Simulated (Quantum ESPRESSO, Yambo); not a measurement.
## BN monolayer: DFT and GW levels

```xyz
2
Lattice="2.5051 0.0000 0.0000 -1.2525 2.1695 0.0000 0.0000 0.0000 13.0000" Properties=species:S:1:pos:R:3 pbc="T T T"
B      0.0000     0.0000     0.0000
N      0.0000     1.4463     0.0000
```

The layer was cut from Materials Project entry mp-685145 and relaxed with PBEsol in a cell 13.0 Å high, with the Coulomb interaction truncated along z.

Starting point: PBEsol (Quantum ESPRESSO, PseudoDojo norm-conserving, 84 Ry, scalar-relativistic). G0W0 in Yambo: 12×12×1 Γ-centred k mesh, 62 bands and a 8 Ry block in the screening, 62 bands in G with the Bruneval-Gonze terminator, plasmon pole fitted at 27.2 eV, slab-truncated Coulomb interaction, stochastic integration of W near q = 0.

| Property | Value |
|---|---|
| PBEsol gap along the band path | 4.65 eV |
| PBEsol gap between the mesh's edge points (K → K) | 4.65 eV |
| G0W0 gap between the same points | 7.32 eV |
| smallest G0W0 gap among all computed states (the edges move to other k points) | 6.70 eV |

| k point | band | E PBEsol (eV) | E QP (eV) | shift (eV) | Z |
|---|---|---|---|---|---|
| Γ | VB | -1.32 | -2.76 | -1.44 | 0.82 |
| Γ | CB | 4.88 | 5.51 | 0.63 | 0.91 |
| M | VB | -0.91 | -2.26 | -1.34 | 0.81 |
| M | CB | 4.76 | 6.23 | 1.47 | 0.84 |
| K | VB | 0.00 | -1.19 | -1.19 | 0.81 |
| K | CB | 4.65 | 6.14 | 1.48 | 0.84 |

Energies count from the PBEsol valence-band maximum.

Nearest settings tried, and what they do to the gap: 37 bands in W, 37 bands in G: +42 meV; 6×6×1 mesh: +30 meV. Not varied: block, cell height. So the settings aren't converged at that level.
